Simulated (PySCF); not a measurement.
**C5H7FO (SMILES C=C1C[C@@](C)(F)O1): properties at several levels of theory**

| quantity | value | level | conditions |
|---|---|---|---|
| dipole moment | 2.46 D | B3LYP/def2-TZVP, PySCF | [1] |
| dipole moment | 2.31 D | PBE/def2-TZVP, PySCF | [1] |
| highest occupied level | -6.62 eV | B3LYP/def2-TZVP, PySCF | [1] |
| highest occupied level | -5.62 eV | PBE/def2-TZVP, PySCF | [1] |
| mean static polarisability | 63.3 bohr³ | B3LYP/def2-TZVP, PySCF | [1] |
| mean static polarisability | 64.9 bohr³ | PBE/def2-TZVP, PySCF | [1] |
| orbital gap | 6.85 eV | B3LYP/def2-TZVP, PySCF | [1] |
| orbital gap | 5.13 eV | PBE/def2-TZVP, PySCF | [1] |

[1] gas phase, geometry B3LYP-D3(BJ)/def2-SVP.

Each value carries the errors of the level beside it; levels differ from row to row.
